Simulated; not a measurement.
From formation energies to a reaction energy: BeGaH3

The calculation used an electronic-structure code, DFT PBE, scalar-relativistic, plane waves, PAW. All cells share a 420 eV cutoff and Γ-centred k meshes spaced at most about 0.3 Å⁻¹ (about 0.25 or finer for metals, 2π included). No spin polarisation.

Formation energies are uncorrected and refer to the elements' standard structures at the same level (H₂ as a molecule).

All energies are static (0 K, no zero-point motion). With hydrogen, zero-point motion can shift formation energies by some tens of meV/atom.

A trial structure of BeGaH3 (reached from: CsIO3 type (Pm-3m); relaxed: space group Pm-3m (No. 221), a = 3.459 Å) has a formation energy of 0.396 eV/atom. At its composition the lowest mixture among the elements and 1 reference phase computed alike (others may be missing) consists of these:

```
      phase             source  ΔE_f (eV/atom)
 Ga (solid)            element          -0.001
   H2 (gas)            element           0.000
BeH2 (Ibam)  Materials Project          -0.053
```

The lowest database cell of Ga (-0.001) lies slightly below the reference, hence the non-zero entry.

**Question.** Write the balanced decomposition and find its energy per atom, per formula unit and per mole of formula units.

**Answer.** Balancing Be, Ga and H gives 2 BeGaH3 → 2 Ga + H2 + 2 BeH2. The left side holds 10 atoms, and the products take 2/10 (Ga), 2/10 (H2) and 6/10 (BeH2) of them. The mixture therefore lies at 2/10 × (-0.001) + 2/10 × (0.000) + 6/10 × (-0.053) = -0.032 eV/atom. The reaction energy is -0.032 − (0.396) = -0.428 eV/atom. Times 5 atoms that is -2.140 eV per BeGaH3, and times 96.485 it is -206 kJ per mole of BeGaH3. Decomposition is downhill, so the trial structure is unstable against this mixture. Entropy of the gas would favour the products further at finite temperature.
